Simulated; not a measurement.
According to plane-wave PAW PBE, YCuO2 in the trigonal phase (R-3m; Y on 3b, Cu on 3a, O on 6c) relaxes to a = 3.555 Å, c = 17.124 Å. Y has 6 nearest neighbours from 2.30 Å (octahedral); Cu has 2 nearest neighbours from 1.83 Å (linear). Against the elements it lies at -2.37 eV/atom, with no fitted shifts.

The Kohn–Sham gap is 2.66 eV (indirect). The valence maximum lies at T and the conduction minimum at Γ. The electron mass is 0.50, 0.95, 0.95 mₑ (principal values).

An equation-of-state fit gives a bulk modulus of 113 GPa.

The first step of the workflow began from a Materials Project structure, measured or hypothetical; the Crystallography Open Database copy checked does not list it. Its standing as an ambient phase is unchecked. Symmetry was held in the PBE relaxation; its stability against distortions is not shown here. The run is not spin-polarised. No Hubbard U is applied. The references are the lowest solids computed at this level, not always the standard phases (solids in place of the gases). Spin–orbit coupling is left out wherever it is not named.

Potentials: the later of the program's two PAW sets.
